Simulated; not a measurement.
BeTe (zinc blende, F-43m), a = 5.657 Å, b = 5.657 Å, c = 5.657 Å, α = 90.00°, β = 90.00°, γ = 90.00°; the cell used has 2 atoms.

Relaxed with r²SCAN (plane waves, PAW). Indices refer to the conventional cell of F-43m, a = 5.657 Å, b = 5.657 Å, c = 5.657 Å, α = 90.00°, β = 90.00°, γ = 90.00°.

Question: Simulate the powder diffraction pattern (Cu Kα, λ = 1.54184 Å; lines above 1 %) up to 2θ = 90°.

Answer: Simulated powder pattern, Cu Kα, λ = 1.54184 Å (kinematic, ideal powder, no thermal factors, no anomalous dispersion; the 30 strongest lines at most, above 1 %, up to 2θ = 90°):

```csv
2θ (°),d (Å),I/Imax (%),hkl
27.30,3.266,100,(111)
31.63,2.829,46,(200)
45.34,2.000,41,(220)
53.74,1.706,45,(311)
56.34,1.633,12,(222)
66.06,1.414,6.5,(400)
72.88,1.298,18,(331)
75.10,1.265,15,(420)
83.76,1.155,14,(422)
```

Symmetry was held in the r²SCAN relaxation. The volume moved by 29 % from the start of the relaxation. Scalar-relativistic: spin–orbit coupling is off unless named, which matters more the heavier the elements.

Potentials: the later of the program's two PAW sets.
